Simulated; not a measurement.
Ca$_{2}$BeN$_{2}$ (I4/mmm), relaxed with r²SCAN (plane waves, PAW): a = 3.545 Å, b = 3.545 Å, c = 11.504 Å, α = 90.00°, β = 90.00°, γ = 90.00°.

- gap (eV) = 1.46
- ΔH_f (eV/atom) = -1.14
- B₀ by P(V) fit (GPa) = 92.1
- electron conductivity mass (mₑ) = 0.34

Task: The same phase is relaxed and computed with PBE in the same code. What are the cell and these values now?

Result: a = b = 3.5619 Å, c = 11.5462 Å, α = β = γ = 90.00°.

* **gap (eV)**: 1.03
* **ΔH_f (eV/atom)**: -0.95
* **B₀ by P(V) fit (GPa)**: 84.9
* **electron conductivity mass (mₑ)**: 0.31

Typed or built starts, not in the databases checked: Ca2BeN2, I4/mmm (Ca on 4e, Be on 2a, N on 4e). All cells were relaxed under the symmetry of their starts (and spin orders); stability against distortions was not tested throughout.

Potentials: the earlier of the program's two PAW sets. The files were generated under PBE; for other functionals the program regenerates the frozen cores, and for LDA and PBEsol the local potential too.

The program is a plane-wave DFT code.

Formation energies count from the lowest solids of the elements computed at the same level, not from gases.
